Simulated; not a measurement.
In3GaSbAs3 in space group Pmm2 (No. 25; Pearson symbol oP8), PBEsol (plane waves, PAW), all energies at zero smearing, with the estimated change up to a 700 eV cutoff added, with one set of potentials and settings (totals compare only within such a set). Cell of 8 atoms (3 In, 3 As, 1 Ga, 1 Sb): -41168.211 eV.

```json
[
 {"element": "In", "reference phase": "I4/mmm, 1 atoms in the cell", "E (eV/atom)": "-5525.4724"},
 {"element": "As", "reference phase": "R-3m, 2 atoms in the cell", "E (eV/atom)": "-4813.0298"},
 {"element": "Ga", "reference phase": "Cmce, 4 atoms in the cell", "E (eV/atom)": "-3743.2073"},
 {"element": "Sb", "reference phase": "R-3m, 2 atoms in the cell", "E (eV/atom)": "-6408.1643"}
]
```

Formation energy per atom, worked out: (-41168.211 − 3×(-5525.4724) − 3×(-4813.0298) − 1×(-3743.2073) − 1×(-6408.1643))/8 = -0.167 eV/atom (-16 kJ per mol of atoms), at 0 K, without zero-point energy or fitted corrections.

The start of the workflow was typed in or built on a structure type; neither database checked (COD, Materials Project) lists it. Its standing as an ambient phase is unchecked. The cell was relaxed with PBEsol under the symmetry of its start; whether a distortion lowers the energy is not shown. The references are the lowest solids computed at this level, not always the standard phases. Spin–orbit coupling is left out wherever it is not named.

Potentials: the earlier of the program's two PAW sets. The files were generated under PBE; for other functionals the program regenerates the frozen cores, and for LDA and PBEsol the local potential too.
